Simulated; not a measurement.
Starting cell, ZrS2 (CdI2 type):

```yaml
crystal:
  lattice:
    - [3.63482, 0.00000, 0.00000]
    - [-1.81741, 3.14785, 0.00000]
    - [0.00000, 0.00000, 5.71966]
  atoms:
    - { symbol: Zr, position: [0.00000, 0.00000, 0.00000] }
    - { symbol: S, position: [0.33333, 0.66667, 0.25534] }
    - { symbol: S, position: [0.66667, 0.33333, 0.74466] }
```

In each cell atom 3 (S, nearest neighbour Zr at 2.557 Å; its periodic images, 3.6 Å or more away, move with it) moves by s·(0.711, -0.410, 0.571) (towards the nearest neighbour), the rest being held.

Computed with PBE-D3(BJ) (plane waves to 420 eV, PAW, scalar-relativistic). k mesh 8×8×5 (Γ-centred), Fermi-Dirac smearing 0.05 eV. The energy includes the smearing's −TS. ZrS2 is run without spin polarisation. ZrS2 was relaxed with its symmetry unable to fall. ΔE is measured from the undisplaced structure.

| s (Å) | ΔE (meV/cell) |
|---|---|
| -0.260 | withheld |
| -0.208 | 103 |
| -0.156 | 62 |
| -0.104 | 29 |
| -0.052 | 8 |
| 0.000 | 0 |
| 0.052 | 9 |
| 0.104 | 39 |
| 0.156 | 95 |
| 0.208 | 182 |
| 0.260 | 309 |

**Question.** Fit a polynomial form (powers 2, 3, 4) to the given rows and predict ΔE at s = -0.260.

**Answer.** Least squares on the 10 given rows: ΔE = (3090)·s² + (4404)·s³ + (4913)·s⁴, in meV/cell with s in Å; root-mean-square residual 0.3 meV/cell. At -0.260 the fit gives 154 meV/cell; the calculation gives 152 meV/cell, so the extrapolation is off by 2 (+1.3 %). The quadratic term alone would give 209 meV/cell.

(A displaced cell: forces are minus the slopes of the energy, force constants its curvatures, and phonons follow from these.)
